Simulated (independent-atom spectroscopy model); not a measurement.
## X-ray reflectivity of LiNbO₃ / TiSi₂ / SrTiO₃

Calculated: specular X-ray reflectivity by Parratt recursion with Névot-Croce roughness and Henke factors; no beam divergence or background; θ is the grazing angle of incidence, not 2θ. Photon energy 8047.8 eV; layers from the top.

| layer | density (g/cm³) | thickness (nm) | roughness of its top (nm) |
| --- | --- | --- | --- |
| LiNbO₃ | 4.33 | 4.32 | 0.44 |
| TiSi₂ | 3.86 | 30.5 | 0.11 |
| SrTiO₃ | 5.12 | substrate | 0.31 |

| θ (°) | log₁₀ R |
| --- | --- |
| 0.08 | -0.01 |
| 0.11 | -0.01 |
| 0.14 | -0.02 |
| 0.17 | -0.03 |
| 0.2 | -0.04 |
| 0.23 | -0.05 |
| 0.26 | -0.09 |
| 0.29 | -0.47 |
| 0.32 | -0.62 |
| 0.35 | -1.29 |
| 0.38 | -1.14 |
| 0.41 | -1.64 |
| 0.44 | -1.77 |
| 0.47 | -1.66 |
| 0.5 | -1.95 |
| 0.53 | -2.30 |
| 0.56 | -2.12 |
| 0.59 | -2.17 |
| 0.62 | -2.53 |
| 0.65 | -2.68 |
| 0.68 | -2.50 |
| 0.71 | -2.60 |
| 0.74 | -2.98 |
| 0.77 | -3.04 |
| 0.8 | -2.86 |
| 0.83 | -2.97 |
| 0.86 | -3.36 |
| 0.89 | -3.38 |
| 0.92 | -3.18 |
| 0.95 | -3.29 |
| 0.98 | -3.69 |
| 1.01 | -3.68 |
| 1.04 | -3.46 |
| 1.07 | -3.55 |
| 1.1 | -3.93 |
| 1.13 | -3.94 |
| 1.16 | -3.68 |
| 1.19 | -3.74 |
| 1.22 | -4.10 |
| 1.25 | -4.15 |

The reflectivity stays below one half from 0.29° on. Away from its ends the grid shows 8 minima deeper than 0.02 in log₁₀ R, and log₁₀ R is -4.2 at 1.25°.
